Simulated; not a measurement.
# YN (rock salt), scan of one atom of the cell

YN (rock salt)

```yaml
crystal:
  lattice:
    - [0.00000, 4.90605, 4.90605]
    - [2.45302, 0.00000, 2.45302]
    - [2.45302, 2.45302, 0.00000]
  atoms:
    - { symbol: N, position: [0.00000, 0.00000, 0.00000] }
    - { symbol: N, position: [0.50000, 0.00000, 0.00000] }
    - { symbol: Y, position: [0.25000, 0.50000, 0.50000] }
    - { symbol: Y, position: [0.75000, 0.50000, 0.50000] }
```

Scan: atom 1 (N, nearest neighbour Y at 2.453 Å; its periodic images, 3.5 Å or more away, move with it) is displaced along Cartesian [111], direction (0.577, 0.577, 0.577) in Cartesian axes, by s. The other atoms stay.

The numbers are results of PBE (plane waves to 420 eV, PAW, scalar-relativistic), not measurements. k mesh 9×9×9 (Γ-centred), Fermi-Dirac smearing 0.05 eV. E stands for the smeared free energy. Compression counts positive. F∥ is the force on the atom along that direction. F⊥ is the part of the force across the line. The PAW data are the program's earlier set. YN is run without spin polarisation. YN was relaxed with its symmetry unable to fall. ΔE is measured from the undisplaced structure.

| s (Å) | ΔE (meV/cell) | |F⊥| (eV/Å) | P (GPa) | F∥ (eV/Å) |
|---|---|---|---|---|
| -0.490 | 588 | 0.709 | 5.57 | 2.444 |
| -0.392 | 372 | 0.550 | 3.59 | 1.952 |
| -0.294 | 206 | 0.402 | 2.01 | 1.440 |
| -0.196 | 90 | 0.263 | 0.88 | 0.933 |
| -0.098 | 22 | 0.130 | 0.22 | 0.452 |
| 0.000 | 0 | 0.000 | 0.01 | 0.000 |
| 0.098 | 22 | 0.130 | 0.22 | -0.452 |
| 0.196 | 90 | 0.263 | 0.88 | -0.933 |
| 0.294 | 206 | 0.402 | 2.01 | -1.440 |
| 0.392 | 372 | 0.550 | 3.59 | -1.952 |
| 0.490 | 588 | 0.709 | 5.57 | -2.444 |

What the scan shows:

* **Energy at s = 0.490 Å**: 588 meV/cell
* **Force along the line at s = -0.490 Å**: 2.44 eV/Å
* **Symmetry of the curve**: even: the same for both signs
* **Shape of the curve**: a single well with its minimum at or next to zero displacement
* **Force constant k = d²E/ds² at s = 0 (finite differences)**: 4.56 eV/Å²
* **Harmonic estimate at the end of the scan**: ½ks² = 547 meV/cell against the computed 588 meV/cell, so the well is stiffer than harmonic there

(A displaced cell: forces are minus the slopes of the energy, force constants its curvatures, and phonons follow from these.)
